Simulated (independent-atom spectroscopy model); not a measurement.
## Angle-resolved photoemission from 26 nm LiNbO₃ on SiC

Calculated: angle-resolved photoelectron peak ratio of a uniform film on a substrate, with effective attenuation lengths from TPP-2M inelastic mean free paths (nominal band gaps) corrected for elastic scattering by the single-scattering albedo, Dirac-Hartree-Slater cross sections, magic-angle geometry in the dipole approximation. Angles are from the surface normal. Film LiNbO₃ (4.11 g/cm³) on SiC (3.21 g/cm³), photon energy 5414.7 eV, peaks Nb 2p3/2 (film) and Si 1s (substrate).

Attenuation lengths: 4.72 nm for the film peak in the film, 5.43 nm for the substrate peak in the film and 5.94 nm in the substrate.

The ratio is R = R∞·[1 − exp(−d/(L_f cos θ))]/exp(−d/(L_s cos θ)), with L_f and L_s the first two lengths and R∞ = 0.8140 the ratio of the bulk signals, which holds the third.

| emission angle (°) | film/substrate ratio |
| --- | --- |
| 0 | 97.6 |
| 10 | 105 |
| 20 | 133 |
| 30 | 205 |
